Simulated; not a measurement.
AlPd:
Space group Fm-3m (No. 225); a = 5.0678 Å, b = 5.0678 Å, c = 5.0678 Å, α = 90.00°, β = 90.00°, γ = 90.00°

```tsv
atom	site	symmetry	x	y	z
Pd	4a	m-3m	0.0000	0.0000	0.0000
Al	4b	m-3m	0.5000	0.5000	0.5000
```
(The calculation used a cell of 2 atoms; values per cell refer to that cell.)

Relaxed with PBEsol.

Question: Which orbitals make up the states near the Fermi level in PBEsol in a plane-wave PAW code?

Answer: Within 0.5 eV of the Fermi level: Al 3p 49 %, Pd 4d 20 %, Al 3s 18 %, outside the projected shells 12 %. Projections are on Löwdin-orthogonalised atomic valence shells; empty p or d shells of many metals are not among them.

Question: Tabulate the density of states.

Answer: States/eV per cell of 2 atoms, in 0.25 eV bins, energy from the Fermi level.

| E (eV) | total | Pd 4d | Al 3p | Al 3s |
|---|---|---|---|---|
| -7.85 | 0.31 | 0.02 | 0.13 | 0.14 |
| -7.60 | 0.36 | 0.03 | 0.15 | 0.16 |
| -7.35 | 0.41 | 0.04 | 0.17 | 0.17 |
| -7.10 | 0.49 | 0.08 | 0.19 | 0.20 |
| -6.85 | 0.64 | 0.15 | 0.21 | 0.25 |
| -6.60 | 1.03 | 0.42 | 0.21 | 0.37 |
| -6.35 | 1.19 | 0.54 | 0.20 | 0.41 |
| -6.10 | 1.65 | 0.87 | 0.19 | 0.56 |
| -5.85 | 0.84 | 0.40 | 0.12 | 0.29 |
| -5.60 | 0.01 | 0.00 | 0.00 | 0.00 |
| -5.35 | 0.52 | 0.25 | 0.12 | 0.13 |
| -5.10 | 1.17 | 0.72 | 0.30 | 0.12 |
| -4.85 | 1.91 | 1.35 | 0.42 | 0.10 |
| -4.60 | 3.05 | 2.54 | 0.41 | 0.06 |
| -4.35 | 7.46 | 6.14 | 1.10 | 0.15 |
| -4.10 | 5.64 | 4.91 | 0.67 | 0.03 |
| -3.85 | 3.06 | 2.73 | 0.31 | 0.01 |
| -3.60 | 2.00 | 1.86 | 0.12 | 0.00 |
| -3.35 | 1.84 | 1.78 | 0.05 | 0.01 |
| -3.10 | 2.61 | 2.54 | 0.03 | 0.02 |
| -2.85 | 4.90 | 4.78 | 0.06 | 0.05 |
| -2.60 | 2.40 | 2.21 | 0.09 | 0.08 |
| -2.35 | 1.06 | 0.80 | 0.15 | 0.09 |
| -2.10 | 0.80 | 0.52 | 0.19 | 0.08 |
| -1.85 | 0.61 | 0.33 | 0.20 | 0.06 |
| -1.60 | 0.47 | 0.21 | 0.19 | 0.04 |
| -1.35 | 0.81 | 0.36 | 0.38 | 0.03 |
| -1.10 | 0.90 | 0.34 | 0.44 | 0.05 |
| -0.85 | 0.76 | 0.24 | 0.39 | 0.07 |
| -0.60 | 0.72 | 0.19 | 0.39 | 0.08 |
| -0.35 | 0.73 | 0.16 | 0.40 | 0.09 |
| -0.10 | 0.67 | 0.13 | 0.34 | 0.11 |
| 0.15 | 0.75 | 0.14 | 0.35 | 0.16 |
| 0.40 | 0.80 | 0.14 | 0.37 | 0.18 |
| 0.65 | 0.75 | 0.12 | 0.37 | 0.16 |
| 0.90 | 0.77 | 0.11 | 0.39 | 0.17 |
| 1.15 | 0.82 | 0.11 | 0.44 | 0.18 |
| 1.40 | 0.90 | 0.11 | 0.52 | 0.17 |
| 1.65 | 0.94 | 0.10 | 0.57 | 0.17 |
| 1.90 | 0.92 | 0.10 | 0.56 | 0.15 |
| 2.15 | 0.90 | 0.09 | 0.55 | 0.14 |
| 2.40 | 0.88 | 0.08 | 0.55 | 0.13 |
| 2.65 | 0.86 | 0.08 | 0.54 | 0.12 |
| 2.90 | 0.84 | 0.07 | 0.53 | 0.11 |
| 3.15 | 0.81 | 0.07 | 0.51 | 0.10 |
| 3.40 | 0.78 | 0.06 | 0.49 | 0.09 |
| 3.65 | 0.76 | 0.06 | 0.48 | 0.08 |
| 3.90 | 0.72 | 0.05 | 0.45 | 0.07 |
| 4.15 | 0.70 | 0.05 | 0.44 | 0.06 |
| 4.40 | 0.66 | 0.04 | 0.41 | 0.06 |
| 4.65 | 0.63 | 0.04 | 0.39 | 0.05 |
| 4.90 | 0.60 | 0.03 | 0.36 | 0.04 |

The start of the workflow was typed in or built on a structure type; neither database checked (COD, Materials Project) lists it. Whether it is the stable phase at ambient conditions was not checked. The PBEsol relaxation kept the symmetry of its start. At this level the phase is mechanically unstable. No spin polarisation was allowed. Scalar-relativistic: spin–orbit coupling is off unless named, which matters more the heavier the elements.

Potentials: the earlier of the program's two PAW sets. The files were generated under PBE; for other functionals the program regenerates the frozen cores, and for LDA and PBEsol the local potential too.
